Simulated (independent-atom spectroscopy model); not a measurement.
Line intensities are computed for a thin foil, without absorption or detector efficiency. Only a fixed set of main lines is modelled (Kα, Kβ; from Sc Lℓ, Lη, Lα, Lβ1-4,6,15, Lγ1-3; from Gd Mα and Mβ, which are rough), and Siegbahn partners within 80 eV are merged at their weighted mean. Lines under 0.5 % are left out. Conditions: 120 keV beam, spectrum up to 20 keV.

Task: Which composition gives this spectrum?

```tsv
energy (keV)	relative intensity
2.050	100.0
2.127	46.5
4.121	1.7
4.529	0.52
4.649	42.8
5.042	18.9
5.062	2.9
5.143	4.4
5.384	7.0
5.792	3.2
6.069	1.7
8.266	2.9
9.362	5.9
9.443	52.1
9.975	0.57
10.840	0.70
10.854	2.7
11.071	21.0
11.235	3.2
11.248	10.7
12.942	4.1
13.273	0.68
13.361	0.85
```

In this model the signal per atom, relative to the largest, is 1.00 for the peak at 2.050, 0.571 for the peak at 4.649.

A. La₇Pt₃
B. LaPt
C. La₃Pt₄
D. LaPt₅

Result: C. Assignments: 2.050 Pt Mα1,2, 2.127 Pt Mβ, 4.121 La Lℓ, 4.529 La Lη, 4.649 La Lα1,2, 5.042 La Lβ1, 5.062 La Lβ4, 5.143 La Lβ3, 5.384 La Lβ2,15, 5.792 La Lγ1, 6.069 La Lγ2,3, 8.266 Pt Lℓ, 9.362 Pt Lα2, 9.443 Pt Lα1, 9.975 Pt Lη, 10.840 Pt Lβ6, 10.854 Pt Lβ4, 11.071 Pt Lβ1, 11.235 Pt Lβ3, 11.248 Pt Lβ2,15, 12.942 Pt Lγ1, 13.273 Pt Lγ2, 13.361 Pt Lγ3. Intensity over signal per atom gives Pt 100.0/1.00 ≈ 100, La 42.8/0.571 ≈ 75, in the ratio 4 : 3.
